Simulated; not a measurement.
RaS in the CsCl-type structure

Computed with an electronic-structure code (plane waves, PAW, 600 eV cutoff): LDA, scalar-relativistic, no spin polarisation, Γ-centred 6×6×6 mesh, 0.05 eV Gaussian smearing. The datasets are the program's generated set soft_2.

```
Ra S
1.0
     3.83311    0.00000    0.00000
     0.00000    3.83311    0.00000
     0.00000    0.00000    3.83311
Ra S
1 1
Direct
  0.00000 0.00000 0.00000
  0.50000 0.50000 0.50000
```

This is a trial structure: the heavier alkaline earths' oxides and chalcogenides take the rock-salt structure.

Cell and atoms are those of this level's equilibrium.

Elastic constants come from the stress of slightly strained cells with relaxed atoms, in GPa, Voigt order xx, yy, zz, yz, xz, xy in the Cartesian frame of the vectors above.

**Question.** Give the elastic tensor.

**Answer.** 
```
123  17  17   0   0   0
 17 123  17   0   0   0
 17  17 123   0   0   0
  0   0   0  19   0   0
  0   0   0   0  19   0
  0   0   0   0   0  19
```

**Question.** Is the crystal mechanically stable, and what are its polycrystalline moduli?

**Answer.** Stable against homogeneous strain: the smallest eigenvalue of the tensor is 19.5 GPa. Hill averages: K = 53 GPa, G = 29 GPa, E = 74 GPa, ν = 0.26.

For a cubic crystal three numbers say it all: C11 = 123.1, C12 = 17.3, C44 = 19.5 GPa. K = (C11 + 2C12)/3 = 52.5 GPa. The two shear moduli are C44 and C′ = (C11 − C12)/2 = 52.9 GPa, so Zener's ratio C44/C′ is 0.37: the crystal is stiffest along ⟨100⟩ and softest along ⟨111⟩. The Cauchy pressure C12 − C44 is -2.2 GPa; pair forces would make it zero if every atom sat on a centre of inversion, as here.

The equation of state, an independent route, gives B0 = 53 GPa, against 53 GPa here.

 Scalar-relativistic only: spin–orbit splittings of the heavy atoms' levels are missing.

Wall times with 2 atoms in the input, where recorded: LDA single point (5 runs), 1.4 to 5.2 s each; LDA elastic-constant run, 9 s. They ran on 4 threads (processor not recorded). Launch command: `dft run input.yaml --threads 4 --pin off --max-ram 4096MiB --backend cpu --events-out ev --progress --plain --runs-dir out`. This isn't a like-for-like benchmark. The program was a development build.
